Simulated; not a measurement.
An elastic tensor (GPa, Voigt order, standard axes) from the unnamed program at the PBEsol level (PAW):

```
 352  19.4  19.4   0.0   0.0   0.0
19.4   352  19.4   0.0   0.0   0.0
19.4  19.4   352   0.0   0.0   0.0
 0.0   0.0   0.0  -4.4   0.0   0.0
 0.0   0.0   0.0   0.0  -4.4   0.0
 0.0   0.0   0.0   0.0   0.0  -4.4
```

Q: Which compound is it?
A) Al, fcc (Cu type)
B) TaAl, rock salt
C) TaAs, CsCl type
D) BeTe, rock salt

A: B, TaAl, rock salt

Space group Fm-3m (rock salt). The start of the workflow was typed in or built on a structure type; neither database checked (COD, Materials Project) lists it. Its standing as an ambient phase is unchecked. Symmetry was held in the PBEsol relaxation. At this level the phase is mechanically unstable. No spin polarisation was allowed. Its formation energy is positive at this level, so the cell may be metastable or incomplete. As this level gives no gap, shear constants depend on the k-mesh and smearing (Fermi–Dirac, 0.1 eV here). Scalar-relativistic: spin–orbit coupling is off unless named, which matters more the heavier the elements.

Potentials: the earlier of the program's two PAW sets. The files were generated under PBE; for other functionals the program regenerates the frozen cores, and for LDA and PBEsol the local potential too.
